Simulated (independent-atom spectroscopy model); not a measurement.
# LuV₂Fe₁₀: ion backscattering

Material: LuV₂Fe₁₀, density 8.365 g/cm³ (from a DFT-relaxed cell). Calculated for a thin film: kinematic factor at the mean atomic weight, Rutherford cross section in the laboratory frame with L'Ecuyer screening, area = atoms × cross section. Energy loss, isotope splitting and nuclear resonances are left out, resolution is ideal, and atoms about as light as the ion give no peak.

Conditions: 2 MeV ⁴He ions, scattering angle 160°.

```csv
energy (keV),assignment,relative intensity,kinematic factor,cross section (b/sr)
1474,V,15.6,0.7368,0.718
1514,Fe,100.0,0.7569,0.919
1830,Lu,74.4,0.9151,6.84
```

Task: How do the shares of the listed intensity compare with the atomic fractions?

Result: Fe: 52.6 % of the intensity, 76.9 % of the atoms; Lu: 39.2 % of the intensity, 7.7 % of the atoms; V: 8.2 % of the intensity, 15.4 % of the atoms. The Rutherford cross section grows roughly as Z².
